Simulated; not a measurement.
LaBi (rock salt, Fm-3m) under volume change, DFT-PBE with PAW potentials, scaled uniformly.

| V (Å³/atom) | E − E(relaxed) (meV/atom) | P (GPa) |
|---|---|---|
| 33.612 | 52.1 | 5.46 |
| 34.720 | 21.9 | 3.34 |
| 35.828 | 5.2 | 1.54 |
| 36.937 | 0.0 | 0.00 |
| 38.045 | 4.7 | -1.31 |
| 39.153 | 17.7 | -2.43 |
| 40.261 | 37.9 | -3.39 |

### Question
What does a third-order Birch–Murnaghan fit give for V₀, B₀ and B′?

### Answer
V₀ = 36.94 Å³/atom, B₀ = 47.2 GPa, B′ = 4.3.

The workflow started from a Materials Project entry (that database holds measured and hypothetical structures alike); the Crystallography Open Database files this formula in space group No. 225, but the cells were not matched. Whether it is the stable phase at ambient conditions was not checked. Symmetry was held in the PBE relaxation; phonons on a q-mesh show no instability. Spin–orbit coupling is left out wherever it is not named.

Potentials: the later of the program's two PAW sets.
